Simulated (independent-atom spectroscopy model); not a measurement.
Model calculation of the refractive index n = 1 − δ + i β from Henke atomic scattering factors, independent atoms; the tables cover 30 eV to 30 keV.

The intended calculation: NdNb₃O₉, density 4.921 g/cm³, photon energy 676.8 eV.

Question: This was typed. What does the program do?

```yaml
formula: NdNb3O9
density: 4.921   # g/cm3
photon_energy: 0.6768   # eV
```

Answer: It refuses the input: photon energy outside the tables. The energy was typed in keV where eV is read. The sound input gives δ = 1.456e-03 and β = 7.001e-04.
